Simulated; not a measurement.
Level of theory: DFT, PBE, scalar-relativistic, no spin polarisation; plane waves to 600 eV with PAW datasets, 8×8×8 k-mesh, Gaussian smearing of 0.05 eV; PAW files: the program's generated set soft_2.

The calculation on AgX, where X is one element, gave:

```json
{
 "Space group": "F-43m (No. 216)",
 "Conventional cell": "a = 6.817 Å, b = 6.817 Å, c = 6.817 Å, α = 90.00°, β = 90.00°, γ = 90.00°",
 "Volume": "39.61 Å³/atom",
 "Band gap": "0.50 eV",
 "Smallest direct gap": "0.50 eV",
 "Bader charges": "Ag 0.18; X -0.18 e",
 "Formation energy from the elements (0 K, uncorrected)": "-0.15 eV/atom",
 "Bulk modulus (Birch–Murnaghan)": "24 GPa",
 "Pressure derivative B0′": "5.3",
 "Shear modulus (Hill)": "5.4 GPa",
 "Young's modulus": "15.2 GPa",
 "Poisson's ratio": "0.40",
 "Elastically stable": "yes"
}
```

Sites: Ag on 4a, X on 4c.

Q: Which element is X?
A. Fr
B. Bi
C. At

A: C. X is At, so the compound is AgAt.

The structure was built from a prototype; whether the compound forms in it isn't claimed.

Spin–orbit coupling, which matters for such heavy elements, is left out. The cutoff lies a little under the one recommended for one of the datasets.

Wall times with 2 atoms in the input, where recorded: PBE single point (8 runs), 6.5 to 52 s each; PBE elastic-constant run, 3.1 min. They ran on 2 threads of Arm Neoverse N1. This isn't a like-for-like benchmark. The hosts were shared with other jobs. The program was a development build.
